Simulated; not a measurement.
TiPbO3:
```yaml
crystal:
  lattice:
    - [3.83878, 0.00000, 0.00000]
    - [0.00000, 3.83878, 0.00000]
    - [0.00000, 0.00000, 4.78297]
  atoms:
    - { symbol: Ti, position: [0.50000, 0.50000, 0.59796] }
    - { symbol: Pb, position: [0.00000, 0.00000, 0.15700] }
    - { symbol: O, position: [0.00000, 0.50000, 0.48677] }
    - { symbol: O, position: [0.50000, 0.00000, 0.48677] }
    - { symbol: O, position: [0.50000, 0.50000, 0.96171] }
```

DFT-PBE with PAW potentials gives a gap of 1.98 eV without spin–orbit coupling, maximum at X, minimum at Z.

Problem. What happens when spin–orbit coupling is switched on?

Solution. The gap shrinks by 0.03 eV, to 1.95 eV; maximum on the Γ–X line, 98 % of the way from Γ, minimum at Z.

Space group P4mm. Its axis ratio c/a = 1.25 departs by over 6 % from that of the usual cell of this phase: another minimum, or an error of the functional. The cell was relaxed with PBE under the symmetry of its start; whether a distortion lowers the energy is not shown. No spin polarisation was allowed.

Potentials: the earlier of the program's two PAW sets.
